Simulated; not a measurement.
Here is the system:

FeO:
```
CELL_PARAMETERS angstrom
      0.00000     2.13210     2.13210
      2.13210     0.00000     2.13210
      2.13210     2.13210     0.00000
ATOMIC_POSITIONS crystal
  Fe 0.00000 0.00000 0.00000
  O  0.50000 0.50000 0.50000
```
The run is spin-polarised.

This is the r²SCAN-relaxed structure.

Problem. All from r²SCAN in a plane-wave PAW code, unless another level is named. Estimate the Bader charges.

Solution. Fe +1.42, O -1.42 e.

Space group Fm-3m (rock salt). The r²SCAN relaxation kept the symmetry of its start. Spin order of the final state: ferromagnetic, chosen from 3 collinear starts compared on coarse meshes (ties went to the first, and starts can fall back to one state), not a proven ground state. Textbook magnetic order: antiferromagnetic. Other orbital occupations within this spin state were not tried. No Hubbard U is applied. For itinerant 3d metals, meta-GGAs of the SCAN family and hybrids are commonly reported to give too large moments.

Potentials: the later of the program's two PAW sets.
